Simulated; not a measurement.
Property card of a TaSeS sheet

It was reached by relaxing an invented guess, and it needn't be the stable form of this composition.

Computed with DFT PBE, scalar-relativistic, plane waves, PAW. Plane waves to 420 eV, a k mesh through Γ of 18×18×1 on the computed 3-atom cell and Gaussian smearing (0.10 eV); no spin polarisation.

The sheet is periodic along a and b; c holds vacuum.

```
Ta Se S
1.0
     3.40641    0.00000    0.00000
    -1.70321    2.95004    0.00000
     0.00000    0.00000   30.39889
Ta Se S
1 1 1
Cartesian
  0.0000 0.0000 8.9084
  1.7032 0.9833 10.6335
  1.7032 0.9833 7.4010
```

Energies over the elements count from the elements' standard structures at the same level, with no fitted energy shifts.

| Quantity | Value |
| --- | --- |
| Layer group | p3m1 (No. 69) |
| In-plane cell | a = 3.406 Å, b = 3.406 Å, γ = 120.0° |
| Area per atom | 3.35 Å² |
| Thickness between the outermost nuclei | 3.23 Å |
| Energy over the elements | −0.94 eV/atom |
| Band gap over mesh and path | none (metal or semimetal) |
| Density of states at the Fermi level | 2.5 states/eV per cell |
| Löwdin character within 0.5 eV of the Fermi level | Ta 5d 72 %, S 3p 14 %, Se 4p 9 % |
| Bader charges (e) | Ta1 1.66, Se2 -0.74, S3 -0.91 |

Levels along Γ–M–K–Γ, in eV from the Fermi level, sorted by energy at each point. Points in fractions of the primitive reciprocal vectors: Γ (0.000 0.000 0.000), M (0.500 0.000 0.000), K (0.333 0.333 0.000).
```
point  k (1/Å, with 2π)  band 15  band 16  band 17  band 18  band 19  band 20  band 21
    Γ             0.000    -1.64    -0.92    -0.92     0.92     3.18     3.18     3.31
    -             0.152    -1.75    -1.01    -0.97     0.85     3.03     3.19     3.23
    -             0.304    -2.13    -1.21    -1.07     0.61     2.75     3.10     3.17
    -             0.456    -2.36    -1.33    -1.23     0.20     2.69     2.98     3.36
    -             0.609    -2.50    -1.39    -1.28    -0.20     2.83     2.95     3.69
    -             0.761    -2.68    -1.49    -1.15    -0.41     3.05     3.10     4.01
    -             0.913    -2.81    -1.54    -1.06    -0.38     3.21     3.39     4.16
    M             1.065    -2.86    -1.56    -1.03    -0.32     3.29     3.58     4.12
    -             1.153    -2.87    -1.56    -1.22    -0.21     3.26     3.60     4.17
    -             1.241    -2.90    -1.64    -1.56    -0.05     3.16     3.67     4.33
    -             1.328    -2.92    -2.12    -1.58     0.10     2.98     3.79     4.42
    -             1.416    -2.96    -2.57    -1.61     0.25     2.74     3.92     4.24
    -             1.504    -3.18    -2.78    -1.67     0.40     2.48     3.99     4.20
    -             1.592    -3.41    -2.78    -1.72     0.55     2.26     3.96     4.29
    K             1.680    -3.45    -2.77    -1.74     0.61     2.16     3.95     4.35
    -             1.855    -3.27    -2.81    -1.64     0.37     2.50     3.88     4.13
    -             2.031    -2.96    -2.56    -1.40     0.03     2.82     3.49     3.90
    -             2.207    -2.88    -1.99    -1.17    -0.09     2.58     3.27     3.62
    -             2.382    -2.65    -1.70    -0.99     0.10     2.52     3.03     3.33
    -             2.558    -2.22    -1.48    -0.93     0.52     2.67     3.05     3.14
    -             2.734    -1.79    -1.08    -0.95     0.83     2.98     3.16     3.22
    Γ             2.909    -1.64    -0.92    -0.92     0.92     3.18     3.18     3.31
```

The last run used an 18×18×1 mesh for its 3-atom cell and Gaussian smearing of 0.10 eV. These runs have no spin–orbit coupling, which can matter for Ta. An odd number of electrons in the primitive cell allows no gap without spin; a larger cell or a magnetic state could open one. The cell is a metal run without spin; a magnetic state may lie lower. The reference forms of S and Se are held partly by dispersion forces, which this level lacks.

Time and hardware: one of the runs behind this, the PBE single point (3 atoms in its input), took 1.9 min of wall time on one thread of Arm Neoverse V2, with a peak memory of 0.65 GiB. Launch command: `dft run input.yaml --threads 1 --pin off --max-ram 3072MiB --backend cpu --events-out ev --progress --plain --runs-dir out`. The host was shared with other jobs. The program was a development build.
